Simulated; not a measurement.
Rb₂InAgCl₆:
```yaml
crystal:
  lattice:
    - [0.00000, 5.05912, 5.05912]
    - [5.05912, 0.00000, 5.05912]
    - [5.05912, 5.05912, 0.00000]
  atoms:
    - { symbol: Rb, position: [0.75000, 0.75000, 0.75000] }
    - { symbol: Rb, position: [0.25000, 0.25000, 0.25000] }
    - { symbol: In, position: [0.00000, 0.00000, 0.00000] }
    - { symbol: Ag, position: [0.50000, 0.50000, 0.50000] }
    - { symbol: Cl, position: [0.75381, 0.24619, 0.24619] }
    - { symbol: Cl, position: [0.24619, 0.75381, 0.75381] }
    - { symbol: Cl, position: [0.24619, 0.75381, 0.24619] }
    - { symbol: Cl, position: [0.75381, 0.24619, 0.75381] }
    - { symbol: Cl, position: [0.24619, 0.24619, 0.75381] }
    - { symbol: Cl, position: [0.75381, 0.75381, 0.24619] }
```

Cartesian axes are those of the cell as given.

Task: Give the high-frequency dielectric tensor and the Born effective charge tensors of the independent atoms from DFPT, the unnamed program at the LDA level (PAW).

Result: 
ε∞:
```
4.12  0.00  0.00
0.00  4.12  0.00
0.00  0.00  4.12
```
Z* of atom 1 (Rb), rows: field, columns: displacement, in e:
```
1.29  0.00  0.00
0.00  1.29  0.00
0.00  0.00  1.29
```
Z* of atom 3 (In), rows: field, columns: displacement, in e:
```
3.62  0.00  0.00
0.00  3.62  0.00
0.00  0.00  3.62
```
Z* of atom 4 (Ag), rows: field, columns: displacement, in e:
```
1.20  0.00  0.00
0.00  1.20  0.00
0.00  0.00  1.20
```
Z* of atom 5 (Cl), rows: field, columns: displacement, in e:
```
-1.91   0.00   0.00
 0.00  -0.90   0.00
 0.00   0.00  -0.90
```

Space group Fm-3m. The workflow started from a Materials Project entry (that database holds measured and hypothetical structures alike); the Crystallography Open Database copy checked does not list it. Whether it is the stable phase at ambient conditions was not checked. Symmetry was held in the LDA relaxation. At this level the phase is dynamically unstable (imaginary phonons). No spin polarisation was allowed. Spin–orbit coupling is left out wherever it is not named.

Potentials: the later of the program's two PAW sets.
